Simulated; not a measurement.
Input file for the program:

Input:
```yaml
crystal:
  lattice:
    - [7.4228804056, 0.0, 0.0]
    - [-3.7114402028, 6.4284030005, 0.0]
    - [0.0, 0.0, 6.5230635669]
  atoms:
    - { symbol: Cs, position: [0.3333333333, 0.6666666667, 0.75] }
    - { symbol: Cs, position: [0.6666666667, 0.3333333333, 0.25] }
    - { symbol: Cd, position: [0.0, 0.0, 0.0] }
    - { symbol: Cd, position: [0.0, 0.0, 0.5] }
    - { symbol: Br, position: [0.1703224239, 0.8296775761, 0.25] }
    - { symbol: Br, position: [0.8296775761, 0.1703224239, 0.75] }
    - { symbol: Br, position: [0.3406448479, 0.1703224239, 0.75] }
    - { symbol: Br, position: [0.6593551521, 0.8296775761, 0.25] }
    - { symbol: Br, position: [0.1703224239, 0.3406448479, 0.25] }
    - { symbol: Br, position: [0.8296775761, 0.6593551521, 0.75] }
kpoints:
  mp_grid: { grid: [5, 5, 5] }
  band_path:
    path:
      - [[0.0, 0.0, 0.0], [0.5, 0.0, 0.0], [0.3333333333, 0.3333333333, 0.0], [0.0, 0.0, 0.0], [0.0, 0.0, 0.5], [0.5, 0.0, 0.5], [0.3333333333, 0.3333333333, 0.5], [0.0, 0.0, 0.5]]  # Γ-M-K-Γ-A-L-H-A
      - [[0.5, 0.0, 0.5], [0.5, 0.0, 0.0]]  # L-M
      - [[0.3333333333, 0.3333333333, 0.5], [0.3333333333, 0.3333333333, 0.0]]  # H-K
      - [VBM, CBM]
    npoints: 12
basis: { xc_grid: 2 }
hamiltonian:
  xc: lda
  pseudopotentials: { kind: paw }
scf:
  n_extra_bands: 20
  convergence: { dr2_threshold: 0.0000000001 }
  occupations: { method: fixed }
checkpoint: { write: static.run }
output:
  forces: true
  stress: true
  eigenvalues: true
  cutoff_correction: 700 eV
  dos:
    e_range: [-15.0, 12.0]
    de: 0.05
    nscf_kmesh: { grid: [7, 7, 7] }
    projected: { site_lists: { cell: [Br, Cd, Cs] } }
```

Output (shortened):

```
Pseudopotential: Cs, paw, valence charge 9
Pseudopotential: Cd, paw, valence charge 20
Pseudopotential: Br, paw, valence charge 7
Functional definition: SPW92
Crystal: 10 atoms, lattice volume = 311.263 Å³
Basis set: ecut = 420 eV, 6105 PW (Γ), exchange–correlation on 100×100×90 points (8 copies of the dense FFT grid, shifted against one another)
Bands: 70, of which v1, the nominal top of the filled ones, is band 50 counted from 1 (49 counted from 0)
Symmetry: 24 space group operations
Space group: P63/mmc (ITA 194), of the structure as read, at distance tolerance 6.8e-5 Å
k-points: 15 of 125
SCF iter   1: F=—  HF=-43421.275294 eV  |F-HF|=—  |Δ(HF+E_count)|=         —  Δρ=5.51e-3  dr2=6.45e-2  ethr=1.77e-3  ⟨swp⟩=5.6  Hψ=3802  notcnv=0  defer=269
preconditioner: auto → Resta (q_TF=auto, 2.258 Å⁻¹)
SCF iter   2: F=—  HF=-43421.261398 eV  |F-HF|=—  |Δ(HF+E_count)|=   1.39e-2  Δρ=2.52e-3  dr2=1.56e-2  ethr=6.45e-5  ⟨swp⟩=2.3  Hψ=1943  notcnv=0  defer=270
SCF iter   3: F=—  HF=-43421.258480 eV  |F-HF|=—  |Δ(HF+E_count)|=   2.92e-3  Δρ=7.82e-4  dr2=1.57e-3  ethr=1.56e-5  ⟨swp⟩=2.6  Hψ=1196  notcnv=0  defer=270
SCF iter   4: F=—  HF=-43421.258260 eV  |F-HF|=—  |Δ(HF+E_count)|=   2.20e-4  Δρ=1.66e-4  dr2=1.04e-4  ethr=1.57e-6  ⟨swp⟩=2.9  Hψ=1779  notcnv=0  defer=270
SCF iter   5: F=—  HF=-43421.258262 eV  |F-HF|=—  |Δ(HF+E_count)|=   1.97e-6  Δρ=3.11e-5  dr2=4.31e-6  ethr=1.04e-7  ⟨swp⟩=2.5  Hψ=1416  notcnv=0  defer=268
SCF iter   6: F=—  HF=-43421.258194 eV  |F-HF|=—  |Δ(HF+E_count)|=   6.74e-5  Δρ=1.03e-5  dr2=4.08e-7  ethr=4.31e-9  ⟨swp⟩=2.5  Hψ=1602  notcnv=0  defer=251
SCF iter   7: F=—  HF=-43421.258195 eV  |F-HF|=—  |Δ(HF+E_count)|=   7.67e-8  Δρ=1.73e-6  dr2=1.42e-8  ethr=4.08e-10  ⟨swp⟩=2.1  Hψ=1436  notcnv=0  defer=251
SCF iter   8: F=—  HF=-43421.258195 eV  |F-HF|=—  |Δ(HF+E_count)|=   4.41e-9  Δρ=3.71e-7  dr2=6.26e-10  ethr=1.42e-11  ⟨swp⟩=2.0  Hψ=1368  notcnv=0  defer=252
SCF iter   9: F=-43421.258195 eV  HF=-43421.258195 eV  |F-HF|=1.46e-11  |Δ(HF+E_count)|=  8.73e-11  Δρ=6.59e-8  dr2=1.54e-11  ethr=1.00e-12  ⟨swp⟩=17.3  Hψ=7976  notcnv=0
SCF 1 converged in 9 iterations: F = -43421.258195 eV  dr2 = 1.54e-11
NSCF: frozen V_eff on 28 k-points
NSCF: frozen V_eff on 28 k-points
NSCF: frozen V_eff on 28 k-points
NSCF: frozen V_eff on 22 k-points
NSCF: frozen V_eff on 8 k-points
NSCF: frozen V_eff on 8 k-points
NSCF: frozen V_eff on 3 k-points
NSCF: frozen V_eff on 3 k-points
NSCF: frozen V_eff on 124 k-points
NSCF: frozen V_eff on 32 k-points
SCF converged after 9 iterations
Free energy (F): -43421.258195 eV
Harris-Foulkes:  -43421.258195 eV  (|F-HF|=1.46e-11)
Internal energy: -43421.258195 eV  (E = F + TS)
E sigma→0 (E₀):  -43421.258195 eV
Estimated correction to a cutoff of 700 eV: -0.013949 eV
Fermi energy:    4.400649 eV
--- Per-component energies (eV) ---
  E_band       = -1231.657858
  E_kinetic    = 2103.432644
  E_local      = -12339.400676  (includes V_loc(G=0)·N_el)
  E_nonlocal   = 581.236823
  E_hartree    = 5479.066067
  E_xc         = -2266.553130
  E_vxc        = -1328.468872  (∫ρ·V_xc dr)
  E_paw        = -30667.902118  (= ΣΔE_a)
  E_vpaw       = -1206.589842  (= ΣTr[D̂ρ^β])
  E_aug_tail   = 0.000017  (compensation charges beyond the density's cutoff)
  E_ewald      = -6314.451139
  E_core_change = 3.313318  (= ΣΔE_core)
  E_smearing   =  0.000000  (= −TS)
  E_closure    = 0.000000  (closes the sum)
  Σ components = -43421.258195   (vs F -43421.258195, Δ=0.00e0)
  [band-id]    e_kinetic+e_local+e_nonlocal+2·e_hartree+e_vxc+e_vpaw+e_augmentation_tail = -1231.657772   (vs E_band -1231.657858, Δ=8.57e-5)
--- Forces (eV/Å), atoms counted from 1 ---
  atom   1  Cs     0.00000000     0.00000000     0.00000000
  atom   2  Cs     0.00000000     0.00000000     0.00000000
  atom   3  Cd     0.00000000     0.00000000     0.00000000
  atom   4  Cd     0.00000000     0.00000000     0.00000000
  atom   5  Br    -0.00108383     0.00062575     0.00000000
  atom   6  Br     0.00108383    -0.00062575     0.00000000
  atom   7  Br    -0.00108383    -0.00062575     0.00000000
  atom   8  Br     0.00108383     0.00062575     0.00000000
  atom   9  Br     0.00000000    -0.00125150     0.00000000
  atom  10  Br     0.00000000     0.00125150     0.00000000
  max |Σ_I F_I| component: 2.39e-18 eV/Å
--- Stress (GPa, compression-positive) ---
       -0.006245       0.000000       0.000000
        0.000000      -0.006245       0.000000
        0.000000       0.000000      -0.004828
  P = ⅓ Tr σ = -0.0058 GPa (-0.058 kbar)
--- Band table (eV; the first three rows and the last of 15) ---
  k-point 0: bands = ["-96.4344", "-96.4339", "-57.6175", "-57.6063", "-57.5850", "-57.5850", "-57.5841", "-57.5841", "-15.4179", "-15.4032", "-9.6088", "-9.1852", "-9.0481", "-9.0481", "-9.0064", "-9.0064", "-3.1649", "-2.9464", "-2.9464", "-2.8050", …
  k-point 1: bands = ["-96.4343", "-96.4340", "-57.6164", "-57.6074", "-57.5849", "-57.5849", "-57.5842", "-57.5842", "-15.4162", "-15.4043", "-9.5739", "-9.2322", "-9.0434", "-9.0434", "-9.0096", "-9.0096", "-3.0927", "-2.9077", "-2.9077", "-2.7997", …
  k-point 2: bands = ["-96.4342", "-96.4341", "-57.6136", "-57.6102", "-57.5847", "-57.5847", "-57.5844", "-57.5844", "-15.4120", "-15.4074", "-9.4776", "-9.3477", "-9.0317", "-9.0317", "-9.0188", "-9.0188", "-2.9023", "-2.8096", "-2.8096", "-2.7767", …
  k-point 14: bands = ["-96.4342", "-96.4341", "-57.6136", "-57.6102", "-57.5847", "-57.5847", "-57.5844", "-57.5844", "-15.4091", "-15.4082", "-9.3444", "-9.2442", "-9.1977", "-9.1620", "-9.0296", "-9.0203", "-2.8893", "-2.8595", "-2.8343", "-2.7866", …
```

Cost: very roughly 4 core-minutes on shared cores.

Space group P6_3/mmc. The first step of the workflow began from a Materials Project structure, measured or hypothetical; the Crystallography Open Database files this formula in space group No. 194, but the cells were not matched. Its standing as an ambient phase is unchecked. The LDA relaxation kept the symmetry of its start; phonons on a 2×2×2 q-mesh show one slightly imaginary mode, about 3i cm⁻¹ at M, too close to zero to settle whether the structure is stable. Spin–orbit coupling is left out wherever it is not named.

Potentials: the later of the program's two PAW sets.

The program is a plane-wave DFT code.
